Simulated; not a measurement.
Mo₂H₂NO₂:
```
CELL_PARAMETERS angstrom
      2.82764     0.00000     0.00000
     -1.41382     2.44881     0.00000
      0.00000     0.00000    42.00000
ATOMIC_POSITIONS crystal
  H  0.33333 0.66667 0.40804
  O  0.33333 0.66667 0.43135
  Mo 0.66667 0.33333 0.46549
  N  0.00000 0.00000 0.50000
  Mo 0.33333 0.66667 0.53451
  O  0.66667 0.33333 0.56865
  H  0.66667 0.33333 0.59196
```
Free-standing layer in the xy plane with vacuum along z and no interaction between images.

Relaxed with PBE. Special points in fractions of this cell's reciprocal vectors: Γ (0.000, 0.000, 0.000); M (0.500, 0.000, 0.000); K (0.333, 0.333, 0.000).

Task: List the band energies nearest the Fermi level at these points for DFT-PBE with PAW potentials.

Result: In eV from the Fermi level; about four levels below and three above (degenerate sets whole), none deeper than 8.9 eV; … stands for higher levels left out; points with the same levels are listed once.

```tsv
k	below	above
Γ	-0.28 -0.28 -0.13 -0.10	0.89 0.89 …
M	-5.58 -4.55 -3.94 -2.52	1.44 1.57 2.19
K	-1.00 -0.47 -0.47 -0.14	1.01 1.01 …
```

Space group P-3m1 (M2XT2 MXene (fcc sites)-type). The layer was typed in or built on a layer type; whether it exists free-standing was not checked. The cell was relaxed with PBE under the symmetry of its start; its stability against distortions is not shown here. The workflow began spin-polarised and lost its moments. No Hubbard U is applied. Spin–orbit coupling is left out wherever it is not named.

Potentials: the later of the program's two PAW sets.
